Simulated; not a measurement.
YSiO:
```yaml
crystal:
  lattice:
    - [3.38264, 0.00000, 0.00000]
    - [0.00000, 3.38264, 0.00000]
    - [0.00000, 0.00000, 8.06020]
  atoms:
    - { symbol: Y, position: [0.00000, 0.50000, 0.67302] }
    - { symbol: Y, position: [0.50000, 0.00000, 0.32698] }
    - { symbol: Si, position: [0.00000, 0.00000, 0.00000] }
    - { symbol: Si, position: [0.50000, 0.50000, 0.00000] }
    - { symbol: O, position: [0.50000, 0.00000, 0.61247] }
    - { symbol: O, position: [0.00000, 0.50000, 0.38753] }
```

This is the PBE-relaxed structure.

Q: All from PBE in a plane-wave PAW code, unless another level is named. Give the electronic character.

A: metallic (no gap).

Q: What about the formation energy from the elements (no fitted shifts)?

A: -2.01 eV/atom.

Q: Give the density of states at the Fermi level.

A: 0.31 states/eV per atom (mean over ±0.08 eV).

Q: And the gap with spin–orbit coupling?

A: none (metallic).

Space group P4/nmm. The start of the workflow was typed in or built on a structure type; neither database checked (COD, Materials Project) lists it. Whether it is the stable phase at ambient conditions was not checked. The cell was relaxed with PBE under the symmetry of its start; whether a distortion lowers the energy is not shown. No spin polarisation was allowed. The references are the lowest solids computed at this level, not always the standard phases (solids in place of the gases). Spin–orbit coupling is left out wherever it is not named.

Potentials: the earlier of the program's two PAW sets.
